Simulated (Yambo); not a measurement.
Yambo run on OH2 (space group I4_1/amd, No. 141). The wavefunctions come from this Quantum ESPRESSO step (LDA, PseudoDojo standard norm-conserving files, scalar-relativistic):

```
&CONTROL
  calculation = 'nscf'
  pseudo_dir = './pseudo'
  outdir = './out'
/
&SYSTEM
  ibrav = 0
  nat = 12
  ntyp = 2
  ecutwfc = 84.0
  ecutrho = 336.0
  occupations = 'fixed'
  force_symmorphic = .true.
  nbnd = 138
/
&ELECTRONS
  conv_thr = 1.2000000000000002e-08
  diago_full_acc = .true.
  diago_thr_init = 1e-08
/
ATOMIC_SPECIES
H 1.0080 H.upf
O 15.9990 O.upf
CELL_PARAMETERS angstrom
 -2.324705000000   2.324705000000   3.375295000000
  2.324705000000  -2.324705000000   3.375295000000
  2.324705000000   2.324705000000  -3.375295000000
ATOMIC_POSITIONS crystal
H   0.679520000000   0.848190000000   0.168670000000
H   0.598190000000   0.929520000000   0.668670000000
H   0.679520000000   0.510850000000   0.831330000000
H   0.260850000000   0.929520000000   0.331330000000
H   0.070480000000   0.739150000000   0.668670000000
H   0.151810000000   0.320480000000   0.831330000000
H   0.070480000000   0.401810000000   0.331330000000
H   0.489150000000   0.320480000000   0.168670000000
O   0.766960000000   0.766960000000   0.000000000000
O   0.516960000000   0.016960000000   0.500000000000
O   0.983040000000   0.483040000000   0.500000000000
O   0.233040000000   0.233040000000  -0.000000000000
K_POINTS automatic
4 4 4 0 0 0
```

Yambo input:

```
rim_cut
gw0
dyson
el_el_corr
HF_and_locXC
ppa
em1d
RandQpts= 1000000
RandGvec= 1 Ry
EXXRLvcs= 84 Ry
VXCRLvcs= 336 Ry
Chimod= "HARTREE"
% BndsRnXp
 1 | 136 |
%
NGsBlkXp= 8 Ry
% LongDrXp
 1.0 | 1.0 | 1.0 |
%
PPAPntXp= 27.2114 eV
% GbndRnge
 1 | 136 |
%
GTermKind= "BG"
DysSolver= "n"
ExtendOut
% QPkrange
 1 | 1 | 16 | 17 |
 13 | 13 | 16 | 17 |
%
```

k points by index: 1 = Γ, 13 = Z.

The o-*.qp file then holds:

```
#    K-point    Band    Eo [eV]    E [eV]    E-Eo [eV]    Vxc [eV]    Vnlxc [eV]    Sc|Eo [eV]    Sc|E [eV]    dSc/dw|Eo [eV]    Re(Z)    Im(Z)
#
    1    16    -0.300856    -2.194778    -1.893922    -19.35513    -25.59167    3.916647    4.342614    -6.119802    0.816393    -0.001093
    1    17    5.297003    6.722965    1.425962    -11.91459    -7.035822    -3.240324    -3.452805    -4.054534    0.870320    -0.724218E-3
    13    16    0.000000    -1.893294    -1.893294    -19.57747    -25.89739    3.998067    4.426626    -6.159091    0.815432    -0.001052
    13    17    8.969444    10.69642    1.726971    -11.13456    -5.637502    -3.509271    -3.770091    -4.109472    0.868794    -0.760478E-3
```
(The two width columns are left out.) Convergence of these settings isn't established.

Geometry of the Materials Project entry, not relaxed at this level.

The distance between layers or molecules is the database entry's, not relaxed here. Functionals without dispersion can leave it too large, which widens gaps and weakens the response across layers: the numbers belong to this cell.
